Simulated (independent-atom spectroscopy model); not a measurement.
X-ray reflectivity of Rh / SiC

Calculated: specular X-ray reflectivity by Parratt recursion with Névot-Croce roughness and Henke factors; no beam divergence or background; θ is the grazing angle of incidence, not 2θ. Photon energy 8047.8 eV; layers from the top.

```
layer  density (g/cm³)  thickness (nm)  roughness of its top (nm)
   Rh             11.6            3.97                       0.55
  SiC             3.21       substrate                       0.39
```

(θ (°), log₁₀ R): (0.100, -0.02), (0.150, -0.03), (0.200, -0.04), (0.250, -0.07), (0.300, -0.24), (0.350, -0.37), (0.400, -0.49), (0.450, -0.62), (0.500, -0.75), (0.550, -0.88), (0.600, -1.02), (0.650, -1.17), (0.700, -1.33), (0.750, -1.50), (0.800, -1.68), (0.850, -1.88), (0.900, -2.09), (0.950, -2.33), (1.000, -2.60), (1.050, -2.92), (1.100, -3.33), (1.150, -3.88), (1.200, -4.62), (1.250, -4.36), (1.300, -3.92), (1.350, -3.67), (1.400, -3.54), (1.450, -3.46), (1.500, -3.43), (1.550, -3.43), (1.600, -3.45), (1.650, -3.49), (1.700, -3.56), (1.750, -3.64), (1.800, -3.74), (1.850, -3.86), (1.900, -4.00), (1.950, -4.16), (2.000, -4.35), (2.050, -4.57), (2.100, -4.83), (2.150, -5.14), (2.200, -5.53), (2.250, -5.90), (2.300, -5.92), (2.350, -5.69), (2.400, -5.49), (2.450, -5.36), (2.500, -5.27), (2.550, -5.23)

The reflectivity stays below one half from 0.35° on. Away from its ends the grid shows 2 minima deeper than 0.02 in log₁₀ R, and log₁₀ R is -5.2 at 2.55°.
